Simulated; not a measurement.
Starting cell, Cu (space group P6_3/mmc):

```xyz
4
Lattice="2.4827 0.0000 0.0000 -1.2413 2.1501 0.0000 0.0000 0.0000 8.1592" Properties=species:S:1:pos:R:3 pbc="T T T"
Cu     0.0000     0.0000     0.0000
Cu     0.0000     0.0000     4.0796
Cu     0.0000     1.4334     2.0398
Cu     1.2413     0.7167     6.1194
```

The atoms are displaced by Q × the pattern below (from a DFPT mode at Γ, largest move 1; Q in Å), at fixed cell.

| atom | x | y | z |
|---|---|---|---|
| Cu1 | 0.000 | 0.000 | 1.000 |
| Cu2 | 0.000 | 0.000 | 1.000 |
| Cu3 | 0.000 | 0.000 | -1.000 |
| Cu4 | 0.000 | 0.000 | -1.000 |

Method: LDA (plane waves to 420 eV, PAW, scalar-relativistic). k mesh 21×21×6 (Γ-centred), Fermi-Dirac smearing 0.05 eV. The energy includes the smearing's −TS. With partly filled bands, energies and forces of such displacements shift with the k mesh and the smearing. Cu is run without spin polarisation. Cu was relaxed with its symmetry unable to fall. This structure of Cu comes from the Materials Project and wasn't matched to a measured cell, so whether it has been observed is unchecked; the measured ambient cells at hand have space group No. 225. ΔE is measured from the undisplaced structure. The last digit holds for this mesh only.

| Q (Å) | ΔE (meV/cell) |
|---|---|
| -0.180 | 1256.0 |
| -0.150 | 844.1 |
| -0.120 | 525.4 |
| -0.090 | 289.0 |
| -0.060 | withheld |
| -0.030 | 31.3 |
| 0.000 | 0.0 |
| 0.030 | 31.3 |
| 0.060 | withheld |
| 0.090 | 289.0 |
| 0.120 | 525.4 |
| 0.150 | 844.1 |
| 0.180 | 1256.0 |

Task: Fit an even polynomial form (powers 2, 4) to the given rows and predict ΔE at Q = 0.060.

Result: Least squares on the 11 given rows: ΔE = (34660)·Q² + (126700)·Q⁴, in meV/cell with Q in Å; root-mean-square residual 0.05 meV/cell. At 0.060 the fit gives 126.4 meV/cell; the calculation gives 126.4 meV/cell, the same to the digits shown. The quadratic term alone would give 124.8 meV/cell.

(A displaced cell: forces are minus the slopes of the energy, force constants its curvatures, and phonons follow from these.)
